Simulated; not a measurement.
rocksalt-structured RaS

Computed with an electronic-structure code (plane waves, PAW, 600 eV cutoff): HSE06, scalar-relativistic, no spin polarisation, 4×4×4 k-mesh, Gaussian smearing of 0.05 eV; PAW files: the program's generated set soft_2.

```
Ra S
1.0
     0.00000    3.29993    3.29993
     3.29993    0.00000    3.29993
     3.29993    3.29993    0.00000
Ra S
1 1
Direct
  0.50000 0.50000 0.50000
  0.00000 0.00000 0.00000
```

The cell came from substitution into a structure type; whether the compound takes it is for experiment to say.

The volume is at zero pressure for this level.

Path: Γ–X–U | K–Γ–L–W–X, with Γ = (0.000, 0.000, 0.000), X = (0.500, 0.000, 0.500), U = (0.625, 0.250, 0.625), K = (0.375, 0.375, 0.750), L = (0.500, 0.500, 0.500), W = (0.500, 0.250, 0.750) in reciprocal vectors of the calculation's cell.

Task: Is it a metal or an insulator, and if it has a gap, where are the band edges on this path?

Result: An insulator with a gap of 3.32 eV on the path, the valence band topping at X and the conduction band bottoming at X; the smallest direct gap is 3.32 eV.

Bands as a text map, energy in eV from the Fermi level (dashes), each leg drawn with the same width:
```
  2.57 |                          
  2.25 |* *    *     *         *  
  1.93 |   *  *                 * 
  1.61 |    **                   *
  1.29 |                          
  0.96 |                          
  0.64 |                          
  0.32 |                          
  0.00 |--------------------------
 -0.32 |                          
 -0.64 |                          
 -0.96 |                          
 -1.29 |                          
 -1.61 |******      **         ***
 -1.93 |    ********* *     ******
 -2.25 | * *   ***  *  *   *   *  
 -2.57 |        ****    ***   *   
 -2.89 |  *        *   *    **    
 -3.21 |          *     *  *      
 -3.54 |                 **       
 -3.86 |                          
 -4.18 |                          
 -4.50 |                          
 -4.82 |                          
 -5.14 |                          
 -5.46 |                          
 -5.79 |                          
 -6.11 |                          
        Γ   X   UK   Γ   L   W   X
```

Formal charges Ra²⁺, S²⁻ balance and leave closed shells on every ion, so a band insulator is expected, and the gap is 3.32 eV.

Scalar-relativistic only: spin–orbit splittings of the heavy atoms' levels are missing.

Timing: the HSE06 single point behind this (2 atoms in its input) took 8.3 min of wall time on 4 threads (processor not recorded). The program was a development build.
